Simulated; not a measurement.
## BeTe, first-principles data

BeTe:
```cif
data_BeTe
_chemical_formula_sum 'Be1 Te1'
_space_group_name_H-M_alt 'P 1'
_space_group_IT_number 1
_cell_length_a 3.36105
_cell_length_b 3.36105
_cell_length_c 3.36105
_cell_angle_alpha 90.000
_cell_angle_beta 90.000
_cell_angle_gamma 90.000
loop_
_space_group_symop_operation_xyz
  'x, y, z'
loop_
_atom_site_label
_atom_site_type_symbol
_atom_site_fract_x
_atom_site_fract_y
_atom_site_fract_z
_atom_site_occupancy
Be1 Be 0.00000 0.00000 0.00000 1
Te1 Te 0.50000 0.50000 0.50000 1
```

Space group Pm-3m (No. 221), CsCl type; conventional cell a = b = c = 3.3611 Å, α = β = γ = 90.00°.

Method: plane-wave PAW PBE. Geometry: relaxed at this level of theory. Other levels are named where they apply.

Cell and energy:

```json
{
 "volume_per_atom": "18.98 Å³",
 "density": "5.97 g/cm³",
 "Formation energy from the elements (no fitted shifts)": "0.77 eV/atom"
}
```

Electronic structure:

```json
{
  "electronic_character": "metallic (no gap)",
  "Density of states at the Fermi level": "0.51 states/eV per atom (mean over ±0.08 eV)"
}
```

Mechanics:

```json
{
  "Bulk modulus (Birch–Murnaghan fit)": "59.9 GPa",
  "Pressure derivative B′": "4.3"
}
```

A made-up cell: these elements were put on the sites of a structure type; neither database checked (COD, Materials Project) lists it. COD files the formula under space group No. 216, so this cell is another polymorph or a model. Its standing as an ambient phase is unchecked. Symmetry was held in the PBE relaxation; its stability against distortions is not shown here. The references are the lowest solids computed at this level, not always the standard phases. Scalar-relativistic: spin–orbit coupling is off unless named, which matters more the heavier the elements.

Potentials: the later of the program's two PAW sets.
